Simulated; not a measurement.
Here is the system:

SnGeO3:
```yaml
crystal:
  lattice:
    - [3.63236, 0.00000, 0.00000]
    - [0.00000, 3.63236, 0.00000]
    - [0.00000, 0.00000, 4.66668]
  atoms:
    - { symbol: Ge, position: [0.50000, 0.50000, 0.49386] }
    - { symbol: Sn, position: [0.00000, 0.00000, 0.02647] }
    - { symbol: O, position: [0.50000, 0.50000, 0.86767] }
    - { symbol: O, position: [0.50000, 0.00000, 0.35900] }
    - { symbol: O, position: [0.00000, 0.50000, 0.35900] }
```

This is the PBEsol-relaxed structure.

All from plane-wave PAW PBEsol, unless another level is named. Give the highest zone-centre frequency.

695 cm⁻¹.

What about the bulk modulus (Birch–Murnaghan fit)?

82.7 GPa.

Space group P4mm. A made-up cell: these elements were put on the sites of a structure type; neither database checked (COD, Materials Project) lists it. Its standing as an ambient phase is unchecked. The cell was relaxed with PBEsol under the symmetry of its start; its stability against distortions is not shown here. As this level gives no gap, phonon frequencies hold no LO–TO term and depend on the k-mesh and smearing (Fermi–Dirac, 0.1 eV here). Spin–orbit coupling is left out wherever it is not named.

Potentials: the earlier of the program's two PAW sets. The files were generated under PBE; for other functionals the program regenerates the frozen cores, and for LDA and PBEsol the local potential too.
